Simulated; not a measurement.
Input:

MgO:
```cif
data_Mg2O2
_chemical_formula_sum 'Mg2 O2'
_space_group_name_H-M_alt 'P42/mmc'
_space_group_IT_number 131
_space_group_name_Hall '-P 4c 2'
_cell_length_a 3.01858
_cell_length_b 3.01858
_cell_length_c 5.42963
_cell_angle_alpha 90.000
_cell_angle_beta 90.000
_cell_angle_gamma 90.000
loop_
_atom_site_label
_atom_site_type_symbol
_atom_site_symmetry_multiplicity
_atom_site_Wyckoff_symbol
_atom_site_fract_x
_atom_site_fract_y
_atom_site_fract_z
_atom_site_occupancy
Mg1 Mg 2 c 0.00000 0.50000 0.00000 1
O1 O 2 e 0.00000 0.00000 0.25000 1
```

This is the PBE-relaxed structure.

Q: All from DFT-PBE with PAW potentials, unless another level is named. Estimate the smallest direct gap on the standard path.

A: 1.30 eV.

Q: What about the formation energy from the elements (no fitted shifts)?

A: -2.16 eV/atom.

Q: Predict the band gap.

A: 1.16 eV (indirect).

Q: And the electron effective mass?

A: 0.22, 0.22, 0.27 mₑ (principal values).

Q: Predict the valence-band maximum.

A: at M.

Q: Give the conduction-band minimum.

A: at Γ.

Space group P4_2/mmc. The cell is a constructed one: a structure type filled with these elements; neither database checked (COD, Materials Project) lists it. It is not the phase usual at ambient conditions (space group No. 225). The PBE relaxation kept the symmetry of its start; whether a distortion lowers the energy is not shown. The references are the lowest solids computed at this level, not always the standard phases (solids in place of the gases).

Potentials: the later of the program's two PAW sets.
